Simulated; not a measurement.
AlN:
```xyz
2
Lattice="0.0000 2.0176 2.0176 2.0176 0.0000 2.0176 2.0176 2.0176 0.0000" Properties=species:S:1:pos:R:3 pbc="T T T"
Al     2.0176     2.0176     2.0176
N      0.0000     0.0000     0.0000
```

Relaxed with PBE+D3(BJ). Special points in fractions of this cell's reciprocal vectors: Γ (0.000, 0.000, 0.000); X (0.500, 0.000, 0.500); U (0.625, 0.250, 0.625); K (0.375, 0.375, 0.750); L (0.500, 0.500, 0.500); W (0.500, 0.250, 0.750).

### Question
List the band energies nearest the valence-band maximum at these points for PBE+D3(BJ) (plane waves, PAW).

### Answer
In eV from the valence-band maximum; about four levels below and three above (degenerate sets whole), none deeper than 8.9 eV; … stands for higher levels left out; points with the same levels are listed once.

```tsv
k	below	above
Γ	0.00 0.00 0.00	5.75 …
X	-7.41 -2.81 -2.81	4.69 5.28 14.13
U	-6.55 -5.48 -2.31	5.91 9.29 12.85
L	-8.33 -1.09 -1.09	6.18 11.08 11.08
W	-5.73 -5.73 -3.92	8.18 10.74 10.74
```

Space group Fm-3m (rock salt). This is a known high-pressure phase of the composition, computed here at zero pressure and temperature. Symmetry was held in the PBE+D3(BJ) relaxation; its stability against distortions is not shown here. The volume moved by -38 % from the start of the relaxation.

Potentials: the later of the program's two PAW sets.
